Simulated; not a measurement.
Input file for the program:

Input:
```yaml
crystal:
  lattice:
    - [3.9313360013, 0.0, 0.0]
    - [0.0, 3.9313360013, 0.0]
    - [0.0, 0.0, 3.9313360013]
  atoms:
    - { symbol: Tl, position: [0.0, 0.0, 0.0] }
    - { symbol: Cl, position: [0.5, 0.5, 0.5] }
kpoints:
  mp_grid: { grid: [7, 7, 7] }
hamiltonian:
  xc: r2scan
  dispersion: d4
  pseudopotentials: { kind: paw }
scf:
  occupations: { method: fixed }
checkpoint: { read: static.run }
output: { write_density: true, elf: true, volumetric_format: npy }
basis: { fft_grid_basis: typed }
```

Output (shortened):

```
Pseudopotential: Tl, paw, valence charge 13
Pseudopotential: Cl, paw, valence charge 7
Functional definition: r2SCAN
Crystal: 2 atoms, lattice volume = 60.760 Å³
Basis set: ecut = 500 eV, 1551 PW (Γ), exchange–correlation on 120×120×120 points (64 copies of the dense FFT grid, shifted against one another)
Bands: 14, of which v1, the nominal top of the filled ones, is band 10 counted from 1 (9 counted from 0)
Symmetry: 48 space group operations
Space group: Pm-3m (ITA 221), of the structure as read, at distance tolerance 3.9e-5 Å
k-points: 20 of 343
Stability of the state it starts from, as read at its close in the unpolarized treatment …
iter 1 solved again at ethr=1.94e-6 eV; its pass at ethr=3.10e-3 eV (dr2=3.87e-4 eV) is discarded
SCF iter   1: F=—  HF=-12544.685240 eV  |F-HF|=—  |Δ(HF+E_count)|=         —  Δρ=2.50e-6  dr2=4.16e-9  dr2_τ=6.02e-10  ethr=1.94e-6  ⟨swp⟩=3.0  Hψ=2035  notcnv=0  defer=36
preconditioner: auto → Resta (q_TF=auto, 2.267 Å⁻¹)
SCF iter   2: F=—  HF=-12544.685234 eV  |F-HF|=—  |Δ(HF+E_count)|=   5.82e-6  Δρ=1.72e-6  dr2=2.19e-9  dr2_τ=8.39e-10  ethr=2.08e-11  ⟨swp⟩=7.3  Hψ=1409  notcnv=0
SCF iter   3: F=-12544.685234 eV  HF=-12544.685234 eV  |F-HF|=4.27e-10  |Δ(HF+E_count)|=  3.95e-10  Δρ=9.56e-7  dr2=6.47e-10  dr2_τ=9.51e-11  ethr=1.10e-11  ⟨swp⟩=1.0  Hψ=652  notcnv=0
WARN: dispersion: an atom stands within reach of a switch of its C6 between two reference coordination numbers of its element …
SCF 1 converged in 3 iterations: F = -12544.685234 eV  dr2 = 6.47e-10
SCF converged after 3 iterations
Free energy (F): -12544.685234 eV
Harris-Foulkes:  -12544.685234 eV  (|F-HF|=4.27e-10)
Internal energy: -12544.685234 eV  (E = F + TS)
E sigma→0 (E₀):  -12544.685234 eV
Fermi energy:    3.790264 eV
--- Per-component energies (eV) ---
  E_band       = -65.598711
  E_kinetic    = 491.734861
  E_local      = -1248.718723  (includes V_loc(G=0)·N_el)
  E_nonlocal   = 346.448799
  E_hartree    = 443.896189
  E_xc         = -323.070854
  E_vxc        = -291.566490  (∫ρ·V_xc dr)
  E_paw        = -10855.555933  (= ΣΔE_a)
  E_vpaw       = -270.552812  (= ΣTr[D̂ρ^β])
  E_aug_tail   = 0.000053  (compensation charges beyond the density's cutoff)
  E_vtau       = 19.262954  (kinetic-family band-sum trace: ∫τ·v_τ [+ j·A + Jᵃ·Aᵃ] dr)
  E_ewald      = -1400.069469
  E_disp       = -0.253511  (pairwise vdW)
  E_core_change = 0.903354  (= ΣΔE_core)
  E_smearing   =  0.000000  (= −TS)
  E_closure    = 0.000000  (closes the sum)
  Σ components = -12544.685234   (vs F -12544.685234, Δ=0.00e0)
  [band-id]    e_kinetic+e_local+e_nonlocal+2·e_hartree+e_vxc+e_vpaw+e_augmentation_tail+e_vtau = -65.598981   (vs E_band -65.598711, Δ=-2.70e-4)
--- Band table (eV; the first three rows and the last of 20) ---
  k-point 0: bands = ["-10.0403", "-6.2542", "-6.2542", "-6.0513", "-6.0513", "-6.0513", "-0.4101", "2.6511", "2.6511", "2.6511", "11.9711", "11.9711", "11.9711", "12.3961"]
  k-point 1: bands = ["-10.0050", "-6.2523", "-6.2270", "-6.0628", "-6.0628", "-6.0502", "-0.5544", "2.7154", "2.7154", "2.7921", "10.2690", "11.7747", "11.7747", "12.5283"]
  k-point 2: bands = ["-9.9234", "-6.2480", "-6.1669", "-6.0885", "-6.0885", "-6.0479", "-0.8667", "2.8657", "2.8657", "3.2187", "8.2753", "11.3289", "11.3289", "12.8996"]
  k-point 19: bands = ["-9.6237", "-6.1768", "-6.1768", "-6.1594", "-6.0174", "-6.0174", "1.3986", "2.1554", "2.1554", "2.1826", "7.3056", "7.3056", "7.7527", "16.4872"]
```

Cost: around 3 core-seconds (rough) on shared cores.

The cell was relaxed with r²SCAN+D4 under the symmetry of its start; phonons on a q-mesh show weakly imaginary modes. Scalar-relativistic: spin–orbit coupling is off unless named, which matters more the heavier the elements.

Potentials: the later of the program's two PAW sets.

The program is a plane-wave DFT code.
